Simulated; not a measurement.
Unnamed-code input:

Unnamed-code input:
```yaml
crystal:
  lattice:
    - [0.0, 2.1609129029, 2.1609129029]
    - [2.1609129029, 0.0, 2.1609129029]
    - [2.1609129029, 2.1609129029, 0.0]
  atoms:
    - { symbol: Li, position: [0.0, 0.0, 0.0] }
kpoints:
  mp_grid: { grid: [16, 16, 16] }
  band_path:
    path:
      - [[0.0, 0.0, 0.0], [0.5, 0.0, 0.5], [0.625, 0.25, 0.625]]  # Γ-X-U
      - [[0.375, 0.375, 0.75], [0.0, 0.0, 0.0], [0.5, 0.5, 0.5], [0.5, 0.25, 0.75], [0.5, 0.0, 0.5]]  # K-Γ-L-W-X
    npoints: 18
basis: { xc_grid: 2 }
hamiltonian:
  xc: pbesol
  pseudopotentials: { paw: { folder: ./paw }, kind: paw }
scf:
  n_extra_bands: 8
  convergence: { dr2_threshold: 0.0000000001 }
  occupations: { method: gaussian, width: 0.1 }
checkpoint: { write: metal.run }
output:
  forces: true
  stress: true
  eigenvalues: true
  cutoff_correction: 700 eV
  dos:
    e_range: [-15.0, 12.0]
    de: 0.05
    nscf_kmesh: { grid: [25, 25, 25] }
    projected: { site_lists: { cell: [Li] } }
```

Output (shortened):

```
Pseudopotentials: kind: paw
Pseudopotential: Li, paw, valence charge 3
Functional definition: PBEsol
Crystal: 1 atoms, lattice volume = 20.181 Å³
Basis set: ecut = 420 eV, 411 PW (Γ), exchange–correlation on 48×48×48 points (8 copies of the dense FFT grid, shifted against one another)
Bands: 10, of which v1, the nominal top of the filled ones, is band 2 counted from 1 (1 counted from 0)
Symmetry: 48 space group operations
Space group: Fm-3m (ITA 225), of the structure as read, at distance tolerance 2.7e-5 Å
k-points: 145 of 4096
Initial density: superposition of atomic densities (chi_scale 0.1, normalization cell)
Initial wavefunctions: pseudopotential atomic-orbital guess
Eigensolver: davidson
Functional: x = pbesol(κ = 0.804, μ = 0.12345679012345678), c = pbesol(β = 0.046)
SCF iter   1: F=—  HF=-203.008703 eV  |F-HF|=—  |Δ(HF+E_count)|=         —  Δρ=4.18e-3  dr2=4.12e-3  ethr=3.10e-3  ⟨swp⟩=3.9  Hψ=7909  notcnv=0  defer=22
all-band conjugate gradients solve this SCF's bands
preconditioner: auto → none
SCF iter   2: F=—  HF=-203.003080 eV  |F-HF|=—  |Δ(HF+E_count)|=   5.62e-3  Δρ=1.89e-3  dr2=9.43e-4  ethr=1.37e-4  ⟨swp⟩=1.7  Hψ=2829  notcnv=0  defer=216
SCF iter   3: F=—  HF=-203.002663 eV  |F-HF|=—  |Δ(HF+E_count)|=   4.18e-4  Δρ=1.67e-4  dr2=2.78e-6  ethr=3.14e-5  ⟨swp⟩=2.0  Hψ=1150  notcnv=0  defer=216
SCF iter   4: F=—  HF=-203.002667 eV  |F-HF|=—  |Δ(HF+E_count)|=   4.65e-6  Δρ=1.08e-5  dr2=1.28e-8  ethr=9.27e-8  ⟨swp⟩=2.0  Hψ=1230  notcnv=0  defer=216
SCF iter   5: F=—  HF=-203.002667 eV  |F-HF|=—  |Δ(HF+E_count)|=   2.11e-7  Δρ=8.17e-7  dr2=6.25e-11  ethr=3.33e-12  ⟨swp⟩=5.6  Hψ=6239  notcnv=0
SCF iter   6: F=-203.002667 eV  HF=-203.002667 eV  |F-HF|=0.00e0  |Δ(HF+E_count)|=  1.46e-10  Δρ=1.80e-8  dr2=3.01e-14  ethr=2.08e-12  ⟨swp⟩=1.6  Hψ=3162  notcnv=0
SCF 1 converged in 6 iterations: F = -203.002667 eV  dr2 = 3.01e-14
NSCF: frozen V_eff on 110 k-points
NSCF: frozen V_eff on 455 k-points
SCF converged after 6 iterations
Free energy (F): -203.002667 eV
Harris-Foulkes:  -203.002667 eV  (|F-HF|=0.00e0)
Internal energy: -203.000449 eV  (E = F + TS)
E sigma→0 (E₀):  -203.001558 eV
Entropy (-TS):   -0.002218 eV (-2.218 meV/atom)
Estimated correction to a cutoff of 700 eV: -0.000188 eV
Fermi energy:    0.996262 eV
--- Per-component energies (eV) ---
  E_band       = -90.159156
  E_kinetic    = 15.630821
  E_local      = -139.730189  (includes V_loc(G=0)·N_el)
  E_nonlocal   = -19.706516
  E_hartree    = 40.212953
  E_xc         = -8.120757
  E_vxc        = -10.528358  (∫ρ·V_xc dr)
  E_paw        = -22.544832  (= ΣΔE_a)
  E_vpaw       = -16.251074  (= ΣTr[D̂ρ^β])
  E_aug_tail   = 0.000254  (compensation charges beyond the density's cutoff)
  E_ewald      = -68.742185
  E_smearing   = -0.002218  (= −TS)
  E_closure    = 0.000000  (closes the sum)
  Σ components = -203.002667   (vs F -203.002667, Δ=0.00e0)
  [band-id]    e_kinetic+e_local+e_nonlocal+2·e_hartree+e_vxc+e_vpaw+e_augmentation_tail = -90.159156   (vs E_band -90.159156, Δ=6.72e-7)
--- Forces (eV/Å), atoms counted from 1 ---
  atom   1  Li     0.00000000     0.00000000     0.00000000
  max |Σ_I F_I| component: 0.0 eV/Å
--- Stress (GPa, compression-positive) ---
        0.000834       0.000000       0.000000
        0.000000       0.000834       0.000000
        0.000000       0.000000       0.000834
  P = ⅓ Tr σ = 0.0008 GPa (0.008 kbar)
  The stress holds the Pulay correction. Without it, at fixed plane waves, as pw.x and ABINIT print it: P = -0.0008 GPa
  The stress includes an estimate of the error left by incomplete SCF convergence (largest component 0.0000 GPa).
--- Band table (eV; the first three rows and the last of 145) ---
  k-point 0: bands = ["-44.9131", "-2.5516", "15.4760", "15.4760", "15.4760", "19.2614", "19.2614", "19.2614", "20.1388", "24.7760"]
  k-point 1: bands = ["-44.9124", "-2.4816", "14.6749", "15.3083", "15.3083", "18.6088", "19.5543", "19.5543", "21.7845", "23.8237"]
  k-point 2: bands = ["-44.9103", "-2.2717", "12.9027", "14.9348", "14.9348", "18.5251", "20.2066", "20.2066", "22.5275", "23.3932"]
  k-point 144: bands = ["-44.8875", "4.5271", "4.5271", "5.4213", "9.7783", "18.1588", "20.4981", "20.4981", "24.9322", "32.3226"]
  band table: 10 of 10 bands, residual norms ≤ 1.0e-3 eV
```

Cost: very roughly 5 core-seconds on shared cores.

The first step of the workflow began from a Materials Project structure, measured or hypothetical; the Crystallography Open Database files this formula in space group No. 225, but the cells were not matched. It is not the phase usual at ambient conditions (space group No. 229). Symmetry was held in the PBEsol relaxation; whether a distortion lowers the energy is not shown.

Potentials: the earlier of the program's two PAW sets. The files were generated under PBE; for other functionals the program regenerates the frozen cores, and for LDA and PBEsol the local potential too.

The unnamed code is a plane-wave DFT program.
